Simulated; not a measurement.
In the unnamed program at the r²SCAN level (PAW), LaAs in the rock salt structure (Fm-3m) relaxes to a = 6.200 Å. La has 6 nearest neighbours from 3.10 Å (octahedral); As has 6 nearest neighbours from 3.10 Å (octahedral).

It is gapped at this level: 0.08 eV (indirect). The valence maximum lies at Γ and the conduction minimum at X (3 equivalent valleys).

The first step of the workflow began from a Materials Project structure, measured or hypothetical; the Crystallography Open Database files this formula in space group No. 225, but the cells were not matched. Whether it is the stable phase at ambient conditions was not checked. The cell was relaxed with r²SCAN under the symmetry of its start; whether a distortion lowers the energy is not shown. Scalar-relativistic: spin–orbit coupling is off unless named, which matters more the heavier the elements.

Potentials: the earlier of the program's two PAW sets. The files were generated under PBE; for other functionals the program regenerates the frozen cores, and for LDA and PBEsol the local potential too.
